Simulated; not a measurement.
Ge$_{2}$H:
```yaml
crystal:
  lattice:
    - [4.06645, 0.00000, 0.00000]
    - [-2.03323, 3.52165, 0.00000]
    - [0.00000, 0.00000, 41.00000]
  atoms:
    - { symbol: Ge, position: [0.66667, 0.33333, 0.45067] }
    - { symbol: Ge, position: [0.00000, 0.00000, 0.46987] }
    - { symbol: Ge, position: [0.00000, 0.00000, 0.53013] }
    - { symbol: Ge, position: [0.33333, 0.66667, 0.54933] }
    - { symbol: H, position: [0.66667, 0.33333, 0.41268] }
    - { symbol: H, position: [0.33333, 0.66667, 0.58732] }
```
The layer is periodic in x and y and isolated along z.

Relaxed with PBE. Special points in fractions of this cell's reciprocal vectors: Γ (0.000, 0.000, 0.000); M (0.500, 0.000, 0.000); K (0.333, 0.333, 0.000).

Question: List the band energies nearest the valence-band maximum at these points for PBE with spin–orbit coupling (plane waves, PAW).

Answer: In eV from the valence-band maximum; about four levels below and three above (degenerate sets whole), none deeper than 8.9 eV; points with the same levels are listed once.

```csv
k,below,above
Γ,-0.18 -0.18 0.00 0.00,0.50 0.50 0.71 0.71
M,-2.19 -2.19 -1.49 -1.49,1.37 1.37 1.41 1.41
K,-3.13 -3.13 -2.20 -2.20,2.94 2.94 3.14 3.14 3.14 3.14
```

Space group P-3m1 (diamond (111) sheet of 2 bilayers). The layer was typed in or built on a layer type; whether it exists free-standing was not checked. Symmetry was held in the PBE relaxation; whether a distortion lowers the energy is not shown.

Potentials: the later of the program's two PAW sets.
